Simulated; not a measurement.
An input:

Input:
```yaml
crystal:
  lattice:
    - [3.3803209361, 0.0, 0.0]
    - [-1.690160468, 2.9274438036, 0.0]
    - [0.0, 0.0, 44.0]
  periodic: [true, true, false]
  atoms:
    - { symbol: P, position: [0.3333333333, 0.6666666667, 0.3997785] }
    - { symbol: Si, position: [0.6666666667, 0.3333333333, 0.4182797] }
    - { symbol: P, position: [0.6666666667, 0.3333333333, 0.4663387] }
    - { symbol: W, position: [0.0, 0.0, 0.5] }
    - { symbol: P, position: [0.6666666667, 0.3333333333, 0.5336613] }
    - { symbol: Si, position: [0.6666666667, 0.3333333333, 0.5817203] }
    - { symbol: P, position: [0.3333333333, 0.6666666667, 0.6002215] }
kpoints:
  mp_grid: { grid: [12, 12, 1] }
basis: { xc_grid: 2 }
hamiltonian:
  xc: pbe
  pseudopotentials: { kind: paw }
scf:
  occupations: { method: gaussian, width: 0.05 }
relax:
  f_tol: 0.02
  max_steps: 150
  cell: {}
output:
  eigenvalues: true
```

How many symmetry operations and irreducible k-points will the run report?

12 operations, 19 of 144 k-points.

With a cutoff of 420 eV, how many plane waves at Γ?

8547.

It took about 2.7 core-minutes (a rough figure) on shared server cores.

Space group P-6m2 (MA2Z4 (prismatic core, outer Z over the empty site)-type). The layer was typed in or built on a layer type; whether it exists free-standing was not checked. Symmetry was held in the PBE relaxation; its stability against distortions is not shown here. The run is not spin-polarised. Scalar-relativistic: spin–orbit coupling is off unless named, which matters more the heavier the elements.

Potentials: the later of the program's two PAW sets.

The program is a plane-wave DFT code.
